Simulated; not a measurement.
Mg2TeSe in space group R3m (No. 160; Mg on 3a, Mg on 3a, Te on 3a, Se on 3a) at seven volumes, PBEsol in a plane-wave PAW code, shape and atoms relaxed at each. One row is withheld.

```csv
V (Å³/atom),P (GPa),gap on the k-mesh (eV)
26.932,4.64,1.87
27.820,2.85,1.80
28.707,?,?
29.595,0.00,1.67
30.483,-1.13,1.60
31.371,-2.10,1.53
32.259,-2.94,1.47
```

Fit the shown pressures and predict the withheld one.

P = (3/2)B₀(x^(7/2) − x^(5/2))[1 + (3/4)(B′ − 4)(x − 1)] with x = (V₀/V)^(2/3). Least squares on the six rows gives V₀ = 29.596 Å³/atom, B₀ = 40.6 GPa, B′ = 4.06. At V = 28.707, x = 1.0205 and P = 1.32 GPa. The run itself gave 1.32 GPa.

Do the same for the gap.

A parabola in y = ln(V/V₀) gives E_g = 1.67 + (-2.2)y + (-1)y² eV; at y = -0.0305 that is 1.73 eV. The run gave 1.73 eV.

The first step of the workflow began from a Materials Project structure, measured or hypothetical; the Crystallography Open Database copy checked does not list it. Whether it is the stable phase at ambient conditions was not checked. Symmetry was held in the PBEsol relaxation; its stability against distortions is not shown here. Spin–orbit coupling is left out wherever it is not named.

Potentials: the later of the program's two PAW sets.
